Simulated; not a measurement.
The relaxed structure here is a generated cell of Hf2Ge: the first start was made by a random draw of sites in a space group, and the end was not matched to a known phase here, so it may be hypothetical.

The end point of a relaxation of Hf$_{2}$Ge. Space group P4mm (No. 99). Calculation: r2SCAN (plane waves to 500 eV, PAW, scalar-relativistic).

```xyz
3
Lattice="3.5965 0.0000 0.0000 0.0000 3.5965 0.0000 0.0000 0.0000 5.3394" Properties=species:S:1:pos:R:3 pbc="T T T"
Ge     1.7982     1.7982     2.0384
Hf     0.0000     0.0000     2.8248
Hf     1.7982     1.7982     4.7376
```

For Hf2Ge, the volume per atom is 23.02 Å³, the band gap is no gap (metallic) and the density of states at the Fermi level is about 0.58 states/eV/atom (0.05 eV Fermi–Dirac broadening, 13×13×9 k-mesh). The shortest distances is Ge–Hf 2.64 Å; Hf–Hf 3.18 Å; Ge–Ge 3.60 Å. The k-mesh comes out as 13×13×9.

Band energies at high-symmetry points (eV from the Fermi level; labels of this space group; no spin-orbit coupling), from −5 eV up to 4.4 eV:

| point | energies |
|---|---|
| Γ | -3.52 -2.79 -1.60 0.67 0.67 1.59 2.13 2.13 2.32 3.14 |
| X | -4.99 -2.19 -1.25 -0.88 -0.58 0.48 1.40 2.32 2.79 3.98 4.31 |
| M | -2.63 -2.63 -1.78 -0.84 -0.84 -0.42 2.81 2.81 4.09 4.13 |
| Z | -2.16 -1.34 0.43 0.43 0.96 1.85 1.85 2.41 2.92 |
| R | -4.08 -1.63 -0.68 -0.46 1.08 1.42 3.05 3.35 4.31 |
| A | -2.95 -2.90 -2.90 -1.09 -0.61 -0.61 2.35 3.31 3.31 |

No spin polarisation in the result.

The run could not lose the symmetry of its start, so the end can be a saddle point.
